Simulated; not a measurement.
CsCl (rock salt, Fm-3m) at seven volumes, plane-wave PAW r²SCAN, scaled uniformly. One row is withheld.

| V (Å³/atom) | P (GPa) | gap on the k-mesh (eV) |
|---|---|---|
| 39.121 | ? | ? |
| 40.410 | 1.04 | 5.64 |
| 41.700 | 0.47 | 5.56 |
| 42.990 | 0.00 | 5.49 |
| 44.279 | -0.39 | 5.40 |
| 45.569 | -0.71 | 5.33 |
| 46.859 | -0.98 | 5.25 |

Q: Fit the shown pressures and predict the withheld one.

A: Third-order Birch–Murnaghan: P = (3/2)B₀(x^(7/2) − x^(5/2))[1 + (3/4)(B′ − 4)(x − 1)] with x = (V₀/V)^(2/3). Least squares on the six rows gives V₀ = 42.990 Å³/atom, B₀ = 14.26 GPa, B′ = 5.28. At V = 39.121, x = 1.0649 and P = 1.73 GPa. The run itself gave 1.72 GPa.

Q: Do the same for the gap.

A: A parabola in y = ln(V/V₀) gives E_g = 5.48 + (-2.6)y + (-1)y² eV; at y = -0.0943 that is 5.72 eV. The run gave 5.71 eV.

The workflow started from a Materials Project entry (that database holds measured and hypothetical structures alike); the Crystallography Open Database files this formula in space group No. 225, but the cells were not matched. It is not the phase usual at ambient conditions (space group No. 221). Symmetry was held in the r²SCAN relaxation; whether a distortion lowers the energy is not shown. Spin–orbit coupling is left out wherever it is not named.

Potentials: the earlier of the program's two PAW sets. The files were generated under PBE; for other functionals the program regenerates the frozen cores, and for LDA and PBEsol the local potential too.
